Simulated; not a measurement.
# Trial structures of RbMgH3

RbMgH3 was placed in 6 structures, borrowed from other compounds or built from prototypes, and relaxed with PBEsol and then r2SCAN+rVV10, symmetry kept. Energies are static, from a final single point; gaps are the least over its mesh and special points. No spin polarisation and no zero-point or thermal terms; whether a cell exists isn't addressed.

| start | ends in | volume (Å³/atom) | energy, r2SCAN+rVV10 (meV/atom) | gap, r2SCAN+rVV10 (eV) | shaken (PBEsol) |
| --- | --- | --- | --- | --- | --- |
| SrTiO3 type (No. 140) | Pm-3m | 13.57 | 0 | 2.91 | not tested |
| NaNbO3 type (No. 161) | Pm-3m | 13.57 | 0 | 2.91 | not tested |
| NaNbO3 type (No. 148) | R-3 | 15.67 | 79 | 3.47 | not tested |
| BiSbTe3 type (No. 160) | R3m | 13.80 | 347 | 1.74 | falls 196 meV |
| CsInF3 type (No. 225) | Pm-3m | 13.57 | 0 | 2.91 | not tested |
| KVCl3 type (No. 194) | P6_3/mmc | 16.22 | 33 | 3.87 | not tested |

Energies count from the lowest cell; the last column tells what a randomly displaced small cell does when relaxed without symmetry, which tests only the distortions that fit it.

Of the symmetric cells the lowest is the one started from NaNbO3 type (No. 161), which ends in Pm-3m (No. 221), 33 meV an atom below the next (KVCl3 type (No. 194)). Other structures, not tried here, could lie lower.

The start from CsInF3 type (No. 225), SrTiO3 type (No. 140) relaxes into the same structure as NaNbO3 type (No. 161). The falls are PBEsol's, in meV an atom on the shaken cell's own mesh; a cell that falls isn't a minimum, and its place in the table may change once it distorts.

The cells in order of energy (the first three):
- NaNbO3 type (No. 161): Pm-3m, 13.57 Å³ an atom. Rb has 12 H at 2.88 Å; Mg has 6 H at 2.04 Å; H has 2 Mg at 2.04 Å and 4 Rb at 2.88 Å.
- KVCl3 type (No. 194): P6_3/mmc, 16.22 Å³ an atom. Around Rb lie 12 H at 3.02–3.26 Å; around Mg lie 6 H at 1.97 Å; around H lie 2 Mg at 1.97 Å and 4 Rb at 3.02–3.26 Å.
- NaNbO3 type (No. 148): R-3, 15.67 Å³ an atom. Rb is surrounded by 6 H at 2.63–2.96 Å; Mg is surrounded by 6 H at 1.99–2.02 Å; H is surrounded by 2 Mg at 1.99–2.02 Å and 2 Rb at 2.63–2.96 Å.

The lowest symmetric cell:
```
CELL_PARAMETERS angstrom
2.88433 1.66527 4.71009
-2.88433 1.66527 4.71009
0.00000 -3.33054 4.71009
ATOMIC_POSITIONS crystal
Rb 0.74430 0.74430 0.74430
Rb 0.24430 0.24430 0.24430
Mg 0.99430 0.99430 0.99430
Mg 0.49430 0.49430 0.49430
H 0.74430 0.24430 0.24430
H 0.24430 0.74430 0.24430
H 0.24430 0.24430 0.74430
H 0.74430 0.24430 0.74430
H 0.24430 0.74430 0.74430
H 0.74430 0.74430 0.24430
```

Spin-orbit coupling is left out.

Wall time of the runs with 5 to 10 atoms in the input: r2SCAN+rVV10 single point (6 runs), 5.1 to 49 s each; PBEsol relaxation (7 runs), 4.6 s to 11 min each; r2SCAN+rVV10 relaxation (6 runs), 14 s to 2.1 min each. They ran on 2 to 4 threads of AMD EPYC (Zen 3) or Arm Neoverse V1. Launch command of the longest: `dft run input.yaml --threads 2 --pin off --max-ram 2211MiB --backend cpu --events-out ev --progress --plain --runs-dir out`. The times give a sense of scale, and aren't a controlled comparison. The hosts were shared, and the program was a development build.
